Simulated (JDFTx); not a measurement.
System: CdAg(100) (Pm-3m bulk; lattice of mp-2642, not re-optimised at this level), 1x1 cell of 5 atoms in 5 planes (Cd outermost, slab composition Cd3Ag2), area 11.24 Å² a face, 6.7 Å between the outermost planes in a cell 22.7 Å high; k mesh 6×6×1, Fermi width 0.01 Ha, no spin polarisation. Whether this polymorph is the ambient one wasn't checked.

All numbers are PBE, GBRV ultrasoft potentials, plane waves to 20/100 Ha results from a modified build of JDFTx, not measurements. Vacuum. The outer atoms relax from bulk positions, keeping the cell's symmetry; the lattice is not PBE's own optimum in this code, and that strain can shift the moves by a few hundredths of an ångström. Input:

```
lattice \
  6.3357225726 0.0000000000 0.0000000000 \
  0.0000000000 6.3357225726 0.0000000000 \
  0.0000000000 0.0000000000 42.8967830290
coords-type Lattice
ion Ag 0.0000000000 0.0000000000 -0.0738484580 0
ion Ag 0.0000000000 0.0000000000 0.0738484580 0
ion Cd 0.5000000000 0.5000000000 -0.1476969160 1
ion Cd 0.5000000000 0.5000000000 0.0000000000 0
ion Cd 0.5000000000 0.5000000000 0.1476969160 1
ion-species pseudo/ag_pbe_v1.4.upf
ion-species pseudo/cd_pbe_v1.upf
elec-cutoff 20 100
elec-ex-corr gga-PBE
coulomb-interaction Slab 001
coulomb-truncation-embed 0 0 0
kpoint-folding 6 6 1
elec-smearing Fermi 0.01
lcao-params 10
elec-n-bands 49
electronic-scf nIterations 100 energyDiffThreshold 1e-07
ionic-minimize nIterations 10 energyDiffThreshold 1e-5 knormThreshold 4e-4
dump-name vac.$VAR
dump End State Ecomponents EigStats BandEigs Forces ElecDensity IonicPositions Fillings Kpoints Dtot
```

Question: How far do the free atoms of the upper face move along the normal, and how much energy is released?

Answer: Cd (atom 5) 0.10 Å (positive: outward). The free energy falls by 0.016 eV per cell, 11 mJ/m².
